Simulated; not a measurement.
B2O3 (space group P3_121)

```yaml
crystal:
  lattice:
    - [4.34908, 0.00000, 0.00000]
    - [-2.17454, 3.76641, 0.00000]
    - [0.00000, 0.00000, 8.37155]
  atoms:
    - { symbol: B, position: [0.76771, 0.60152, 0.77479] }
    - { symbol: B, position: [0.39848, 0.16618, 0.10813] }
    - { symbol: B, position: [0.83382, 0.23229, 0.44146] }
    - { symbol: B, position: [0.60152, 0.76771, 0.22521] }
    - { symbol: B, position: [0.16618, 0.39848, 0.89187] }
    - { symbol: B, position: [0.23229, 0.83382, 0.55854] }
    - { symbol: O, position: [0.14690, 0.54911, 0.46026] }
    - { symbol: O, position: [0.45089, 0.59779, 0.79360] }
    - { symbol: O, position: [0.40221, 0.85310, 0.12693] }
    - { symbol: O, position: [0.54911, 0.14690, 0.53974] }
    - { symbol: O, position: [0.59779, 0.45089, 0.20640] }
    - { symbol: O, position: [0.85310, 0.40221, 0.87307] }
    - { symbol: O, position: [0.00000, 0.84077, 0.66667] }
    - { symbol: O, position: [0.15923, 0.15923, 0.00000] }
    - { symbol: O, position: [0.84077, 0.00000, 0.33333] }
```

The slice is a (1 -1 0 0) plane (indices of the conventional cell) through the point (0.841, 0.000, 0.333) (fractional), spanned by u = [110] and v = [001] in vectors of this cell: u (4.35 Å) and v (8.37 Å, at 90° to u). It covers one period; positions are fractions (u, v).

Computed with PBEsol (plane waves to 420 eV, PAW, scalar-relativistic). k mesh 7×7×4. Inside the PAW spheres the values are not all-electron values, and peaks at nuclei hang on which shells count as valence. B2O3 was relaxed with its symmetry unable to fall.

Three fields on this plane, each scaled to ten steps between its own extremes (0 low, 9 high; the total valence density on a logarithmic scale, the potential cut 8 eV below its top; x marks points blanked near nuclei; v = 0 in the bottom row):

Map A
```
|xxx742112345678xx|
|xx8631112456xxx9x|
|87642111346xxxxx8|
|55421012356xxxxx6|
|432111123467xxx65|
|22222222345666653|
|22334432234555542|
|23456654323444322|
|24678765322232211|
|35789986432111101|
|35799987532110001|
|24689987643210001|
|24578xxx665432100|
|13467xxxx77654210|
|12356xxxx9x986421|
|112355x89xxxx7531|
|11123568xxxxx8631|
|111123579xxxx8532|
|211112468xxx97532|
|22210124678875322|
|33210012455543223|
|33210001223321123|
|22210000111100122|
|22111111111000012|
|22222233321000011|
|22223344432100012|
|44434455543100123|
|55544556653211245|
|87754455543212467|
|xx86444444322468x|
|xxx753333322357xx|
|xxx753112233568xx|
```

Map B
```
|xxx310000000001xx|
|xx7200000000xxx0x|
|34210000000xxxxx1|
|11000000000xxxxx0|
|000000000000xxx00|
|00000000000000000|
|00001000000000000|
|00123210000000000|
|00257631000000000|
|01379841000000000|
|00245431000000000|
|00010110000000000|
|00000xxx000000000|
|00000xxxx12210000|
|00000xxxx3x741000|
|000000x01xxxx2000|
|00000000xxxxx2000|
|000000014xxxx1000|
|000000014xxx31000|
|00000000245410000|
|00000000011100000|
|00000000000000000|
|00000000000000000|
|00000000000000000|
|00000000000000000|
|00000000000000000|
|00000000000000000|
|10000000000000001|
|31000000000000124|
|xx00000000000027x|
|xxx100000000014xx|
|xxx300000000013xx|
```

Map C
```
|xxx000000136630xx|
|xx0000000259xxx1x|
|10000000025xxxxx2|
|10000000012xxxxx4|
|100000000000xxx94|
|10000000000014653|
|00000000000012321|
|00000000000001110|
|00000000000000000|
|00010000000000000|
|00000001110000000|
|00000002321000000|
|00001xxx321000000|
|00025xxxx11000000|
|00138xxxx0x000000|
|001379x20xxxx0000|
|00124542xxxxx1000|
|000122211xxxx0000|
|000011000xxx00000|
|00000000000000000|
|00000000000000000|
|00000000000000000|
|00000000000000000|
|00000000000000000|
|01110000000000000|
|12221000000000000|
|12321000000000000|
|12321000000000000|
|11110000000000000|
|xx00000000000000x|
|xxx000000001100xx|
|xxx000000112210xx|
```

Assign the maps to these fields: density of the lowest conduction band (whole band as if filled, smooth part); density of the highest valence band (whole band, smooth part); valence electron density.

A is the valence electron density; B is the density of the highest valence band (whole band, smooth part); C is the density of the lowest conduction band (whole band as if filled, smooth part).
